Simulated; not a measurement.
ZrRu:
```cif
data_Ru4Zr4
_chemical_formula_sum 'Ru4 Zr4'
_space_group_name_H-M_alt 'Fm-3m'
_space_group_IT_number 225
_space_group_name_Hall '-F 4 2 3'
_cell_length_a 5.28712
_cell_length_b 5.28712
_cell_length_c 5.28712
_cell_angle_alpha 90.000
_cell_angle_beta 90.000
_cell_angle_gamma 90.000
loop_
_atom_site_label
_atom_site_type_symbol
_atom_site_symmetry_multiplicity
_atom_site_Wyckoff_symbol
_atom_site_fract_x
_atom_site_fract_y
_atom_site_fract_z
_atom_site_occupancy
Ru1 Ru 4 a 0.00000 0.00000 0.00000 1
Zr1 Zr 4 b 0.50000 0.50000 0.50000 1
```
(The calculation used a cell of 2 atoms; values per cell refer to that cell.)

PBEsol in a plane-wave PAW code gives no gap without spin–orbit coupling.

What happens when spin–orbit coupling is switched on?

A gap of about 0.14 eV opens (the smaller of those on the k-mesh and on the standard path; no search for the edges was made).

The start of the workflow was typed in or built on a structure type; neither database checked (COD, Materials Project) lists it. COD files the formula under space group No. 221, so this cell is another polymorph or a model. Its standing as an ambient phase is unchecked. The cell was relaxed with PBEsol under the symmetry of its start. At this level the phase is mechanically unstable. The run is not spin-polarised.

Potentials: the earlier of the program's two PAW sets. The files were generated under PBE; for other functionals the program regenerates the frozen cores, and for LDA and PBEsol the local potential too.
